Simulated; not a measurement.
SrS (rock salt, Fm-3m) under volume change, HSE06 in a plane-wave PAW code, scaled uniformly.

```
V (Å³/atom)  E − E(relaxed) (meV/atom)  P (GPa)  gap on the k-mesh (eV)
-----------  -------------------------  -------  ----------------------
25.009                            42.2     5.94                    3.24
25.834                            17.7     3.64                    3.33
26.658                             4.2     1.67                    3.40
27.482                             0.0     0.00                    3.46
28.307                             3.8    -1.43                    3.52
29.131                            14.4    -2.65                    3.57
29.956                            30.7    -3.69                    3.61
```

### Question
What does a third-order Birch–Murnaghan fit give for V₀, B₀ and B′?

### Answer
V₀ = 27.48 Å³/atom, B₀ = 51.4 GPa, B′ = 4.3.

### Question
How does the gap respond to pressure near equilibrium?

### Answer
dE_g/d ln V ≈ 2.0 eV, so dE_g/dP = −(dE_g/d ln V)/B₀ ≈ -39 meV/GPa (for the gap sampled on this mesh).

Symmetry was held in the HSE06 relaxation. Spin–orbit coupling is left out wherever it is not named.

Potentials: the later of the program's two PAW sets.
